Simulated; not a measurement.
RbHO:
```cif
data_H2O2Rb2
_chemical_formula_sum 'Rb2 H2 O2'
_space_group_name_H-M_alt 'P21/m'
_space_group_IT_number 11
_space_group_name_Hall '-P 2yb'
_cell_length_a 4.14679
_cell_length_b 4.11889
_cell_length_c 5.95812
_cell_angle_alpha 90.000
_cell_angle_beta 104.423
_cell_angle_gamma 90.000
loop_
_atom_site_label
_atom_site_type_symbol
_atom_site_symmetry_multiplicity
_atom_site_Wyckoff_symbol
_atom_site_fract_x
_atom_site_fract_y
_atom_site_fract_z
_atom_site_occupancy
Rb1 Rb 2 e 0.17431 0.25000 0.28988 1
H1 H 2 e 0.52515 0.75000 0.07806 1
O1 O 2 e 0.32552 0.25000 0.76724 1
```

Relaxed at zero pressure with PBEsol (plane waves, PAW).

Task: The volume is lowered by 9 % and shape and atoms relax at that volume. What pressure results, and how do the axes share the change?

Result: 2.4 GPa; a -1.7 %, b -3.4 %, c -3.9 %; the energy rises by 10 meV/atom.

Task: The gap sampled on the k-mesh is 3.21 eV before. And after?

Result: 3.50 eV.

Task: Give the new structure.

Result: 
Space group P2₁/m (No. 11); a = 4.0747 Å, b = 3.9799 Å, c = 5.7278 Å, α = γ = 90.00°, β = 105.08°

```json
[
 {"atom": "Rb", "site": "2e", "symmetry": "m", "x": "0.1714", "y": "0.2500", "z": "0.2878"},
 {"atom": "H", "site": "2e", "symmetry": "m", "x": "0.5086", "y": "0.7500", "z": "0.0609"},
 {"atom": "O", "site": "2e", "symmetry": "m", "x": "0.3361", "y": "0.2500", "z": "0.7779"}
]
```

The phase is kept; no other phase was compared at this pressure.

Space group P2_1/m. The first step of the workflow began from a Materials Project structure, measured or hypothetical; the Crystallography Open Database copy checked does not list it. Its standing as an ambient phase is unchecked. The cell was relaxed with PBEsol under the symmetry of its start; whether a distortion lowers the energy is not shown. Scalar-relativistic: spin–orbit coupling is off unless named, which matters more the heavier the elements.

Potentials: the later of the program's two PAW sets.
